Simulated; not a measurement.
Starting cell, CoPtO2 (delafossite type, space group R-3m):

```
CoPtO2
1.0
    1.41078     0.81451     5.93405
   -1.41078     0.81451     5.93405
    0.00000    -1.62903     5.93405
Pt Co O
1 1 2
Cartesian
  0.00000   0.00000   0.00000
  0.00000   0.00000   8.90108
  0.00000   0.00000   1.99984
  0.00000   0.00000  15.80231
```

Scan: atom 2 (Co, nearest neighbour O at 1.895 Å; its periodic images, 2.8 Å or more away, move with it) is displaced along Cartesian [111], direction (0.577, 0.577, 0.577) in Cartesian axes, by s. The other atoms stay.

All values below come from r2SCAN (plane waves to 500 eV, PAW, scalar-relativistic). k mesh 13×13×13 (Γ-centred), Fermi-Dirac smearing 0.05 eV. The energy includes the smearing's −TS. With partly filled bands, energies and forces of such displacements shift with the k mesh and the smearing. On this mesh the relaxed cell isn't quite at rest: it carries a pressure of -0.1 GPa (compression positive) at the zero of the scan. CoPtO2 is run without spin polarisation and with no Hubbard U. CoPtO2 was placed on the delafossite prototype; in this space group it isn't among the measured cells at hand, so whether it has been observed is unchecked. CoPtO2 was relaxed with its symmetry unable to fall. Spin-orbit coupling is left out, though Pt is heavy. The zero of ΔE is the undisplaced structure. The last digit holds for this mesh only.

```tsv
s (Å)	ΔE (meV/cell)
-0.380	withheld
-0.304	1386.6
-0.228	780.1
-0.152	346.0
-0.076	86.3
0.000	0.0
0.076	86.3
0.152	346.0
0.228	780.1
0.304	1386.6
0.380	withheld
```

Q: Fit an even polynomial form (powers 2, 4, 6) to the given rows and predict ΔE at s = 0.380.

A: Least squares on the 9 given rows: ΔE = (14930)·s² + (2317)·s⁴ + (-16510)·s⁶, in meV/cell with s in Å; root-mean-square residual 0.04 meV/cell. At 0.380 the fit gives 2154.5 meV/cell; the calculation gives 2152.2 meV/cell, so the extrapolation is off by 2.3 (+0.1 %). The quadratic term alone would give 2155.9 meV/cell.

(For displaced atoms, the force is minus the slope of the energy, and its curvature is a force constant, which sets phonon frequencies.)
